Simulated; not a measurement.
Mn:
```xyz
1
Lattice="0.0000 1.7145 1.7145 1.7145 0.0000 1.7145 1.7145 1.7145 0.0000" Properties=species:S:1:pos:R:3 pbc="T T T"
Mn     0.0000     0.0000     0.0000
```

Relaxed with LDA. Special points in fractions of this cell's reciprocal vectors: Γ (0.000, 0.000, 0.000); X (0.500, 0.000, 0.500); U (0.625, 0.250, 0.625); K (0.375, 0.375, 0.750); L (0.500, 0.500, 0.500); W (0.500, 0.250, 0.750).

Task: List the band energies nearest the Fermi level at these points for LDA in a plane-wave PAW code.

Result: In eV from the Fermi level; about four levels below and three above (degenerate sets whole), none deeper than 8.9 eV; … stands for higher levels left out; points with the same levels are listed once.

| k | below | above |
|---|---|---|
| Γ | -8.58 -1.27 -1.27 -1.27 | … |
| X | -5.19 -4.31 | 1.84 … |
| U | -4.14 -3.46 -0.82 | 0.78 … |
| L | -4.89 -1.42 -1.42 | 0.63 … |
| W | -3.86 -2.38 -2.38 | 0.35 … |

Space group Fm-3m (fcc (Cu type)). This is a known high-temperature phase of the composition, computed here at zero pressure and temperature. The cell was relaxed with LDA under the symmetry of its start; whether a distortion lowers the energy is not shown. The workflow began spin-polarised and lost its moments.

Potentials: the later of the program's two PAW sets.
